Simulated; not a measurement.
Ta$_{2}$NS$_{2}$:
```yaml
crystal:
  lattice:
    - [3.30268, 0.00000, 0.00000]
    - [-1.65134, 2.86020, 0.00000]
    - [0.00000, 0.00000, 37.00000]
  atoms:
    - { symbol: S, position: [0.33333, 0.66667, 0.42710] }
    - { symbol: Ta, position: [0.66667, 0.33333, 0.46957] }
    - { symbol: N, position: [0.00000, 0.00000, 0.50000] }
    - { symbol: Ta, position: [0.33333, 0.66667, 0.53043] }
    - { symbol: S, position: [0.66667, 0.33333, 0.57290] }
```
The layer is periodic in x and y and isolated along z.

Relaxed with r²SCAN+D4.

Task: All from r²SCAN+D4 in a plane-wave PAW code, unless another level is named. Give the electronic character.

Result: metallic.

Task: And the work function?

Result: 5.21 eV.

Task: Predict the gap with spin–orbit coupling.

Result: none.

Space group P-3m1 (M2XT2 MXene (fcc sites)-type). The layer was typed in or built on a layer type; whether it exists free-standing was not checked. Symmetry was held in the r²SCAN+D4 relaxation; whether a distortion lowers the energy is not shown. The workflow began spin-polarised and lost its moments. Scalar-relativistic: spin–orbit coupling is off unless named, which matters more the heavier the elements.

Potentials: the later of the program's two PAW sets.
